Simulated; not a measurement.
Starting cell, PbI₂ (CdI2 type):

```yaml
crystal:
  lattice:
    - [4.55930, 0.00000, 0.00000]
    - [-2.27965, 3.94847, 0.00000]
    - [0.00000, 0.00000, 6.97268]
  atoms:
    - { symbol: Pb, position: [0.00000, 0.00000, 0.00000] }
    - { symbol: I, position: [0.33333, 0.66667, 0.27092] }
    - { symbol: I, position: [0.66667, 0.33333, 0.72908] }
```

Two-dimensional scan of atom 3 (I, nearest neighbour Pb at 3.240 Å; its periodic images, 4.6 Å or more away, move with it): u runs along (1.000, 0.000, 0.000), v along (0.000, 0.000, 1.000) (Cartesian). Cell and other atoms are fixed.

These are PBE-D3(BJ) (plane waves to 420 eV, PAW, scalar-relativistic) values and carry that method's errors. k mesh 7×7×4 (Γ-centred), Fermi-Dirac smearing 0.05 eV. Compression counts positive. PbI2 was relaxed with its symmetry unable to fall. Spin-orbit coupling is left out, though I and Pb are heavy. The PAW data are the program's earlier set.

```tsv
P (GPa)	u = -0.810	u = -0.405	u = 0.000	u = 0.405	u = 0.810
v = -0.810	0.4	-0.8	-1.3	-0.8	0.4
v = -0.405	0.0	-1.2	(withheld)	-1.2	0.0
v = 0.000	(withheld)	0.7	0.0	0.7	(withheld)
v = 0.405	(withheld)	(withheld)	3.2	(withheld)	(withheld)
v = 0.810	17.0	9.8	7.6	9.8	17.0
```

Fill in the missing entries.


- v = -0.405, u = 0.000: -1.6
- v = 0.000, u = -0.810: 2.8
- v = 0.000, u = 0.810: 2.8
- v = 0.405, u = -0.810: 8.4
- v = 0.405, u = -0.405: 4.4
- v = 0.405, u = 0.405: 4.4
- v = 0.405, u = 0.810: 8.4

(For displaced atoms, the force is minus the slope of the energy, and its curvature is a force constant, which sets phonon frequencies.)
